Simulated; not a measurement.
Calculated with an electronic-structure code: BaMn2Ge2, settings compared

The command:

```bash
dft run input.yaml --threads 1 --pin off --max-ram 2560MiB --backend cpu --events-out ev --progress --plain --runs-dir out
```

input.yaml:

```yaml
crystal:
  lattice:
    - [0.0, 4.392958, 0.0]
    - [4.392958, 0.0, 0.0]
    - [2.196479, 2.196479, -5.126716]
  atoms:
    - { symbol: Ge, position: [0.38, 0.38, 0.24] }
    - { symbol: Ge, position: [0.62, 0.62, 0.76] }
    - { symbol: Mn, position: [0.75, 0.25, 0.5] }
    - { symbol: Mn, position: [0.25, 0.75, 0.5] }
    - { symbol: Ba, position: [0.0, 0.0, 0.0] }
  symmetry: { tolerance: 0.0003 }
kpoints:
  mp_grid: { grid: [5, 5, 5], shift: [0, 0, 0] }
magnetization:
  spin_polarized: false
scf:
  occupations: { method: fermi_dirac }
hamiltonian:
  pseudopotentials: { kind: paw }
  xc: r2scan
basis:
  ecutwfc: 500
output:
  forces: true
  stress: true
  eigenvalues: true
```

Origin of the cell: a known structure type with other elements, at an estimated volume, so it need not be a known compound.

The smearing width isn't typed, so it takes its default of 0.1 eV.

Output of this run (shortened):

```
Pseudopotentials: kind: paw
Pseudopotential: Ge, paw, valence charge 14, recommended cutoff 500 eV (meta_gga), Ge.paw
Pseudopotential: Mn, paw, valence charge 15, recommended cutoff 500 eV (meta_gga), Mn.paw
Pseudopotential: Ba, paw, valence charge 10, recommended cutoff 500 eV (meta_gga), Ba.paw
Functional definition: r2SCAN
  exchange = r2scan_x(k0 = k0, k1 = k1, a1 = a1)
  correlation = r2scan_c
Crystal: 5 atoms, lattice volume = 98.936 Å³
Basis set: ecut = 500 eV, 2495 PW (Γ), exchange–correlation on 144×144×180 points (64 copies of the dense FFT grid, shifted against one another)
Bands: 41, of which v1, the nominal top of the filled ones, is band 34 counted from 1 (33 counted from 0)
Symmetry: 16 space group operations
[… 11 lines left out …]
Initial density: superposition of atomic densities (neutral atoms: chi_scale 0, normalization atom), corrected by the library's trained network
Functional: x = r2scan, c = r2scan; τ floored in thin density (d = 2e-4 eV/Å³)
SCF iter   1: F=—  HF=-22376.276632 eV  Δρ=1.40e-2  dr2=1.36e-1  dr2_τ=6.30e-2
SCF iter   2: F=—  HF=-22376.494565 eV  Δρ=2.06e-2  dr2=4.51e-1  dr2_τ=3.10e-3  recentre
SCF iter   3: F=—  HF=-22376.464730 eV  Δρ=7.24e-3  dr2=3.71e-2  dr2_τ=6.05e-4
SCF iter   4: F=—  HF=-22376.465050 eV  Δρ=2.98e-3  dr2=7.49e-3  dr2_τ=2.48e-4
SCF iter   5: F=—  HF=-22376.465225 eV  Δρ=1.11e-3  dr2=1.02e-3  dr2_τ=3.11e-5
SCF iter   6: F=—  HF=-22376.465346 eV  Δρ=4.77e-4  dr2=2.31e-4  dr2_τ=3.26e-6
SCF iter   7: F=—  HF=-22376.465324 eV  Δρ=3.13e-4  dr2=1.23e-4  dr2_τ=1.19e-6
SCF iter   8: F=—  HF=-22376.465325 eV  Δρ=7.94e-5  dr2=6.26e-6  dr2_τ=7.66e-8
SCF iter   9: F=—  HF=-22376.465322 eV  Δρ=5.49e-5  dr2=3.13e-6  dr2_τ=2.91e-8
SCF iter  10: F=—  HF=-22376.465321 eV  Δρ=2.16e-5  dr2=4.53e-7  dr2_τ=8.24e-9
SCF iter  11: F=-22376.465321 eV  HF=-22376.465321 eV  Δρ=8.01e-6  dr2=6.34e-8  dr2_τ=5.47e-10
SCF 1 converged in 11 iterations: F = -22376.465321 eV  dr2 = 6.34e-8
SCF converged after 11 iterations
Free energy (F): -22376.465321 eV
Harris-Foulkes:  -22376.465321 eV  (|F-HF|=5.92e-8)
Internal energy: -22376.180287 eV  (E = F + TS)
E sigma→0 (E₀):  -22376.322804 eV
Entropy (-TS):   -0.285035 eV (-57.007 meV/atom)
Fermi energy:    11.958711 eV
--- Per-component energies (eV) ---
  E_band       = -792.492135
  E_kinetic    = 1006.069608
  E_local      = -9642.875293  (includes V_loc(G=0)·N_el)
  E_nonlocal   = 1383.766838
  E_hartree    = 4174.576084
  E_xc         = -514.650516
  E_vxc        = -605.921333  (∫ρ·V_xc dr)
  E_paw        = -11941.249559  (= ΣΔE_a)
  E_vpaw       = -1319.277538  (= ΣTr[D̂ρ^β])
  E_aug_tail   = 0.000023  (compensation charges beyond the density's cutoff)
  E_vtau       = 36.608626  (kinetic-family band-sum trace: ∫τ·v_τ [+ j·A + Jᵃ·Aᵃ] dr)
  E_ewald      = -6839.150270
  E_core_change = -2.667202  (= ΣΔE_core)
  E_smearing   = -0.285035  (= −TS)
  Σ components = -22376.465321   (vs F -22376.465321, Δ=0.00e0)
--- Forces (eV/Å), atoms counted from 1 ---
  atom   1  Ge     0.000000     0.000000    -2.822037
  atom   2  Ge     0.000000     0.000000     2.822037
  atom   3  Mn     0.000000    -0.000000    -0.000000
  atom   4  Mn     0.000000    -0.000000     0.000000
  atom   5  Ba    -0.000000     0.000000     0.000000
  max |Σ_I F_I| component: 2.60e-18 eV/Å
--- Stress (GPa, compression-positive) ---
       -9.746520       0.000000       0.000000
        0.000000      -9.746520       0.000000
        0.000000       0.000000       2.214897
  P = ⅓ Tr σ = -5.7594 GPa (-57.594 kbar)
```

The same input was run again with these changes:

1. `hamiltonian.hubbard` default → { sites: [{ species: Mn, l: d, u_eff: 3.0 }], double_counting: fll }
2. `scf.mixing.algorithm` default → broyden; `scf.mixing.beta` default → 0.1; `scf.mixing.ndim` default → 2
3. `kpoints.mp_grid.shift` [0, 0, 0] → [0.5, 0.5, 0.5]; `hamiltonian.hubbard` default → { sites: [{ species: Mn, l: d, u_eff: 2.0 }], double_counting: amf }
4. `magnetization` { spin_polarized: false } → { spin_polarized: true, initial_magnetization: 15 }; `scf.max_iter` default → 75; typed moments: none

| run | end | SCF iterations | P (GPa) | max force component (eV/Å) | moment (μB) | ΔE(σ→0) (meV/atom) |
| --- | --- | --- | --- | --- | --- | --- |
| base | converged | 11 | -5.76 | 2.822 | – | 0 |
| 1 | converged | 15 | -1.34 | 1.912 | – | – |
| 2 | converged | 21 | -5.76 | 2.822 | – | 0.00 |
| 3 | converged | 17 | -2.76 | 2.352 | – | – |
| 4 | converged | 19 | 9.08 | 0.892 | 8.08 | -719.39 |

Energies are compared only where functional, datasets, charge and starting cell are the same.


Caveats of the base run: no spin polarisation, so a magnetic state may lie lower; the k mesh is coarse if the cell is a metal.

Run 3: the k mesh keeps only part of the crystal's symmetry.

The base run ran for 8 s of wall time on 1 CPU thread(s) of a shared host, from the program's own first density.
